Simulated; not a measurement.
A run. Input:

Input:
```yaml
crystal:
  lattice:
    - [6.8042810501, 0.0, 0.0]
    - [0.0, 14.131045447, 0.0]
    - [-4.0278752743, 0.0, 9.1505350594]
  atoms:
    - { symbol: As, position: [0.6438489285, 0.9842487454, 0.8751302241] }
    - { symbol: As, position: [0.3561510715, 0.0157512546, 0.1248697759] }
    - { symbol: As, position: [0.3561510715, 0.4842487454, 0.6248697759] }
    - { symbol: As, position: [0.6438489285, 0.5157512546, 0.3751302241] }
    - { symbol: As, position: [0.4447081637, 0.1393376622, 0.5795067988] }
    - { symbol: As, position: [0.5552918363, 0.8606623378, 0.4204932012] }
    - { symbol: As, position: [0.5552918363, 0.6393376622, 0.9204932012] }
    - { symbol: As, position: [0.4447081637, 0.3606623378, 0.0795067988] }
    - { symbol: As, position: [0.8602035941, 0.125433964, 0.6827146633] }
    - { symbol: As, position: [0.1397964059, 0.874566036, 0.3172853367] }
    - { symbol: As, position: [0.1397964059, 0.625433964, 0.8172853367] }
    - { symbol: As, position: [0.8602035941, 0.374566036, 0.1827146633] }
    - { symbol: As, position: [0.6791234692, 0.1607273904, 0.956974369] }
    - { symbol: As, position: [0.3208765308, 0.8392726096, 0.043025631] }
    - { symbol: As, position: [0.3208765308, 0.6607273904, 0.543025631] }
    - { symbol: As, position: [0.6791234692, 0.3392726096, 0.456974369] }
    - { symbol: S, position: [0.3691236898, 0.9999487556, 0.6562985173] }
    - { symbol: S, position: [0.6308763102, 0.0000512444, 0.3437014827] }
    - { symbol: S, position: [0.6308763102, 0.4999487556, 0.8437014827] }
    - { symbol: S, position: [0.3691236898, 0.5000512444, 0.1562985173] }
    - { symbol: S, position: [0.8971517327, 0.9812774479, 0.7855127473] }
    - { symbol: S, position: [0.1028482673, 0.0187225521, 0.2144872527] }
    - { symbol: S, position: [0.1028482673, 0.4812774479, 0.7144872527] }
    - { symbol: S, position: [0.8971517327, 0.5187225521, 0.2855127473] }
    - { symbol: S, position: [0.4156013438, 0.2232246268, 0.7609325674] }
    - { symbol: S, position: [0.5843986562, 0.7767753732, 0.2390674326] }
    - { symbol: S, position: [0.5843986562, 0.7232246268, 0.7390674326] }
    - { symbol: S, position: [0.4156013438, 0.2767753732, 0.2609325674] }
    - { symbol: S, position: [0.9441213882, 0.2051312014, 0.8922721107] }
    - { symbol: S, position: [0.0558786118, 0.7948687986, 0.1077278893] }
    - { symbol: S, position: [0.0558786118, 0.7051312014, 0.6077278893] }
    - { symbol: S, position: [0.9441213882, 0.2948687986, 0.3922721107] }
kpoints:
  mp_grid: { grid: [5, 2, 3] }
hamiltonian:
  xc: r2scan
  pseudopotentials: { kind: paw }
scf:
  occupations: { method: gaussian, width: 0.01 }
relax:
  f_tol: 0.01
  max_steps: 60
  cell: { stress_tol: 0.008 }
output: { eigenvalues: true }
```

Output (shortened):

```
Pseudopotential: As, paw, valence charge 15
Pseudopotential: S, paw, valence charge 6
Functional definition: r2SCAN
Crystal: 32 atoms, lattice volume = 879.839 Å³
Basis set: ecut = 500 eV, 22363 PW (Γ), exchange–correlation on 200×432×300 points (64 copies of the dense FFT grid, shifted against one another)
Bands: 202, of which v1, the nominal top of the filled ones, is band 168 counted from 1 (167 counted from 0)
Symmetry: 4 space group operations
Space group: P21/c (ITA 14), of the structure as read, at distance tolerance 9.6e-5 Å
k-points: 16 of 30
SCF 1 converged in 8 iterations: F = -92331.743312 eV  dr2 = 7.84e-8
relax step   1: F+E_penalty+E_count = -92331.74331158 eV  Δ(F+E_penalty+E_count) = +0.000e0 eV  max|allowed force component| = 1.140e-2 eV/Å  Δτ_max = 0.0000 Å  P = -0.023 GPa  Ω = 879.839 Å³  (8 SCF iters, dr2 threshold 1.00e-7 eV, accepted)
Crystal: 32 atoms, lattice volume = 878.931 Å³
Basis set: ecut = 500 eV, 22343 PW (Γ), exchange–correlation on 200×432×300 points (64 copies of the dense FFT grid, shifted against one another)
SCF 2 converged in 7 iterations: F = -92331.743185 eV  dr2 = 2.62e-9
relax step   2: F+E_penalty+E_count = -92331.74318460 eV  Δ(F+E_penalty+E_count) = +1.270e-4 eV  max|allowed force component| = 1.098e-2 eV/Å  Δτ_max = 0.0095 Å  P = +0.002 GPa  Ω = 878.931 Å³  energy of the carried Pulay correction = +9.552e-5 eV  (7 SCF …
Crystal: 32 atoms, lattice volume = 879.329 Å³
Basis set: ecut = 500 eV, 22355 PW (Γ), exchange–correlation on 200×432×300 points (64 copies of the dense FFT grid, shifted against one another)
SCF 3 converged in 10 iterations: F = -92331.743446 eV  dr2 = 3.21e-12
relax step   3: F+E_penalty+E_count = -92331.74344608 eV  Δ(F+E_penalty+E_count) = -1.345e-4 eV  max|allowed force component| = 5.818e-3 eV/Å  Δτ_max = 0.0028 Å  P = -0.010 GPa  Ω = 879.329 Å³  energy of the carried Pulay correction = +5.363e-5 eV  (10 SCF iters, accepted)
Crystal: 32 atoms, lattice volume = 879.507 Å³
SCF 4 converged in 8 iterations: F = -92331.743443 eV  dr2 = 1.38e-10
relax step   4: F+E_penalty+E_count = -92331.74344282 eV  Δ(F+E_penalty+E_count) = +3.260e-6 eV  max|allowed force component| = 2.906e-3 eV/Å  Δτ_max = 0.0063 Å  P = -0.008 GPa  Ω = 879.507 Å³  energy of the carried Pulay correction = +3.490e-5 eV  (8 SCF …
Crystal: 32 atoms, lattice volume = 879.118 Å³
Basis set: ecut = 500 eV, 22351 PW (Γ), exchange–correlation on 200×432×300 points (64 copies of the dense FFT grid, shifted against one another)
SCF 5 converged in 7 iterations: F = -92331.743517 eV  dr2 = 3.08e-10
relax step   5: F+E_penalty+E_count = -92331.74351695 eV  Δ(F+E_penalty+E_count) = -7.412e-5 eV  max|allowed force component| = 1.803e-3 eV/Å  Δτ_max = 0.0034 Å  P = -0.002 GPa  Ω = 879.118 Å³  energy of the carried Pulay correction = +7.589e-5 eV  (7 SCF …
Crystal: 32 atoms, lattice volume = 879.118 Å³
SCF 6 converged in 5 iterations: F = -92331.743433 eV  dr2 = 4.57e-12
relax step   6: F+E_penalty+E_count = -92331.74343277 eV  Δ(F+E_penalty+E_count) = +8.417e-5 eV  max|allowed force component| = 1.804e-3 eV/Å  Δτ_max = 0.0000 Å  P = -0.002 GPa  Ω = 879.118 Å³  stress off target by 5.31e-3 GPa  SCF on the basis re-selected at …
SCF converged after 5 iterations
Stability not checked: this state was not tested for a lower state beside it, because too few of the mixer's solves of this state at the end of the SCF gave a …
Free energy (F): -92331.743433 eV
Harris-Foulkes:  -92331.743433 eV  (|F-HF|=0.00e0)
Internal energy: -92331.743433 eV  (E = F + TS)
E sigma→0 (E₀):  -92331.743433 eV
Fermi energy:    5.281232 eV
--- Per-component energies (eV) ---
  E_band       = -5453.239002
  E_kinetic    = 3318.811133
  E_local      = -42659.384589  (includes V_loc(G=0)·N_el)
  E_nonlocal   = -10258.176646
  E_hartree    = 21697.415097
  E_xc         = -2636.086256
  E_vxc        = -2843.210035  (∫ρ·V_xc dr)
  E_paw        = -39310.287362  (= ΣΔE_a)
  E_vpaw       = 3447.120618  (= ΣTr[D̂ρ^β])
  E_aug_tail   = -0.000082  (compensation charges beyond the density's cutoff)
  E_vtau       = 146.770467  (kinetic-family band-sum trace: ∫τ·v_τ [+ j·A + Jᵃ·Aᵃ] dr)
  E_ewald      = -22458.959935
  E_core_change = -25.074792  (= ΣΔE_core)
  E_smearing   =  0.000000  (= −TS)
  E_closure    = 0.000000  (closes the sum)
  Σ components = -92331.743433   (vs F -92331.743433, Δ=0.00e0)
--- Forces (eV/Å), atoms counted from 1 ---
  atom   1  As    -0.00030357    -0.00065799     0.00009103
  atom   2  As     0.00030357     0.00065799    -0.00009103
  atom   3  As     0.00030357    -0.00065799    -0.00009103
  atom   4  As    -0.00030357     0.00065799     0.00009103
  atom   5  As     0.00087625     0.00012935    -0.00022887
  atom   6  As    -0.00087625    -0.00012935     0.00022887
  atom   7  As    -0.00087625     0.00012935     0.00022887
  atom   8  As     0.00087625    -0.00012935    -0.00022887
  atom   9  As     0.00104074    -0.00120962     0.00069806
  atom  10  As    -0.00104074     0.00120962    -0.00069806
  atom  11  As    -0.00104074    -0.00120962    -0.00069806
  atom  12  As     0.00104074     0.00120962     0.00069806
  atom  13  As     0.00115790     0.00017161    -0.00015370
  atom  14  As    -0.00115790    -0.00017161     0.00015370
  atom  15  As    -0.00115790     0.00017161     0.00015370
  atom  16  As     0.00115790    -0.00017161    -0.00015370
  atom  17  S      0.00041864     0.00063777    -0.00017215
  atom  18  S     -0.00041864    -0.00063777     0.00017215
  atom  19  S     -0.00041864     0.00063777     0.00017215
  atom  20  S      0.00041864    -0.00063777    -0.00017215
  atom  21  S     -0.00143768     0.00180355     0.00068152
  atom  22  S      0.00143768    -0.00180355    -0.00068152
  atom  23  S      0.00143768     0.00180355    -0.00068152
  atom  24  S     -0.00143768    -0.00180355     0.00068152
  atom  25  S     -0.00036735     0.00000298    -0.00040127
  atom  26  S      0.00036735    -0.00000298     0.00040127
  atom  27  S      0.00036735     0.00000298     0.00040127
  atom  28  S     -0.00036735    -0.00000298    -0.00040127
  atom  29  S     -0.00125266    -0.00026382     0.00042881
  atom  30  S      0.00125266     0.00026382    -0.00042881
  atom  31  S      0.00125266    -0.00026382    -0.00042881
  atom  32  S     -0.00125266     0.00026382     0.00042881
  max |Σ_I F_I| component: 1.08e-18 eV/Å
--- Stress (GPa, compression-positive) ---
       -0.004663       0.000000       0.002111
        0.000000      -0.002496       0.000000
        0.002111       0.000000       0.001544
  P = ⅓ Tr σ = -0.0019 GPa (-0.019 kbar)
--- Band table (eV; the first three rows and the last of 16) ---
  k-point 0: bands = ["-32.2344", "-32.2344", "-32.2338", "-32.2338", "-32.2249", "-32.2249", "-32.2248", "-32.2248", "-32.1819", "-32.1818", "-32.1817", "-32.1817", "-32.1680", "-32.1680", "-32.1680", "-32.1680", "-32.1611", "-32.1611", "-32.1611", …
  k-point 1: bands = ["-32.2344", "-32.2344", "-32.2338", "-32.2338", "-32.2249", "-32.2249", "-32.2248", "-32.2248", "-32.1818", "-32.1818", "-32.1817", "-32.1817", "-32.1680", "-32.1680", "-32.1680", "-32.1680", "-32.1611", "-32.1611", "-32.1610", …
  k-point 2: bands = ["-32.2344", "-32.2344", "-32.2338", "-32.2338", "-32.2249", "-32.2249", "-32.2248", "-32.2248", "-32.1818", "-32.1818", "-32.1817", "-32.1817", "-32.1680", "-32.1680", "-32.1680", "-32.1680", "-32.1611", "-32.1611", "-32.1610", …
  k-point 15: bands = ["-32.2344", "-32.2344", "-32.2338", "-32.2338", "-32.2250", "-32.2250", "-32.2247", "-32.2247", "-32.1818", "-32.1818", "-32.1817", "-32.1817", "-32.1680", "-32.1680", "-32.1680", "-32.1680", "-32.1611", "-32.1611", "-32.1610", …
--- Relaxed structure (5 steps of the walk, 4 accepted, 1 SCFs on fresh bases) ---
  F+E_penalty+E_count = -92331.74343277 eV   max|allowed force component| = 1.804e-3 eV/Å   (the final SCF, on the basis selected at the relaxed cell)
  cell:  # Å, volume = 879.1177 Å³
    - [6.802302054527045, 0.0, -0.0007983781645380654]
    - [1.8408183280913844e-19, 14.123899195875278, 8.293801000627957e-19]
    - [-4.027777459417563, 4.845935175891259e-19, 9.150797772101635]
  atoms:
    - { symbol: As, position: [0.6439313079228068, 0.9842851263576067, 0.8753070758396874] }
    - { symbol: As, position: [0.3560686920771933, 0.015714873642393136, 0.12469292416031263] }
    - { symbol: As, position: [0.3560686920771934, 0.48428512635760684, 0.6246929241603126] }
    - { symbol: As, position: [0.6439313079228067, 0.5157148736423931, 0.37530707583968737] }
    - { symbol: As, position: [0.44471477495555356, 0.13921355835266358, 0.5794479461083099] }
    - { symbol: As, position: [0.5552852250444467, 0.8607864416473364, 0.42055205389169026] }
    - { symbol: As, position: [0.5552852250444467, 0.6392135583526636, 0.92055205389169] }
    - { symbol: As, position: [0.44471477495555334, 0.3607864416473364, 0.07944794610830981] }
    - { symbol: As, position: [0.8603258912016885, 0.125108225617597, 0.6826609615275329] }
    - { symbol: As, position: [0.13967410879831157, 0.874891774382403, 0.317339038472467] }
    - { symbol: As, position: [0.13967410879831188, 0.625108225617597, 0.8173390384724671] }
    - { symbol: As, position: [0.8603258912016886, 0.374891774382403, 0.18266096152753297] }
    - { symbol: As, position: [0.6794641046987995, 0.16093186603139684, 0.9568568367448447] }
    - { symbol: As, position: [0.3205358953012007, 0.839068133968603, 0.04314316325515526] }
    - { symbol: As, position: [0.32053589530120086, 0.6609318660313968, 0.5431431632551554] }
    - { symbol: As, position: [0.6794641046987994, 0.3390681339686031, 0.4568568367448447] }
    - { symbol: S, position: [0.36895579176261745, 0.9999011661790209, 0.6565328936137842] }
    - { symbol: S, position: [0.6310442082373827, 9.883382097896009e-5, 0.3434671063862158] }
    - { symbol: S, position: [0.6310442082373828, 0.4999011661790211, 0.8434671063862158] }
    - { symbol: S, position: [0.3689557917626174, 0.5000988338209789, 0.1565328936137842] }
    - { symbol: S, position: [0.8971256933235146, 0.9810010358356133, 0.7856161303869064] }
    - { symbol: S, position: [0.10287430667648578, 0.018998964164386834, 0.21438386961309377] }
    - { symbol: S, position: [0.10287430667648584, 0.4810010358356131, 0.7143838696130939] }
    - { symbol: S, position: [0.8971256933235143, 0.5189989641643867, 0.2856161303869062] }
    - { symbol: S, position: [0.41586099502570983, 0.22338762426813236, 0.7607252062128671] }
    - { symbol: S, position: [0.5841390049742903, 0.7766123757318676, 0.23927479378713304] }
    - { symbol: S, position: [0.5841390049742905, 0.7233876242681324, 0.739274793787133] }
    - { symbol: S, position: [0.41586099502570967, 0.2766123757318676, 0.2607252062128669] }
    - { symbol: S, position: [0.944548390118384, 0.20504398204197372, 0.8920465995138261] }
    - { symbol: S, position: [0.055451609881616216, 0.7949560179580262, 0.10795340048617387] }
    - { symbol: S, position: [0.05545160988161629, 0.7050439820419737, 0.607953400486174] }
    - { symbol: S, position: [0.944548390118384, 0.2949560179580263, 0.39204659951382614] }
```

Cost: around 70 core-minutes (rough) on shared cores.

Space group P2_1/c. The workflow started from a Materials Project entry (that database holds measured and hypothetical structures alike); the Crystallography Open Database files this formula in space group No. 14, but the cells were not matched. Whether it is the stable phase at ambient conditions was not checked. The cell was relaxed with r²SCAN under the symmetry of its start; its stability against distortions is not shown here. A crystal of weakly bound molecules computed without a dispersion correction: the cell and the soft elastic constants depend strongly on that. Scalar-relativistic: spin–orbit coupling is off unless named, which matters more the heavier the elements.

Potentials: the later of the program's two PAW sets.

The program is a plane-wave DFT code.
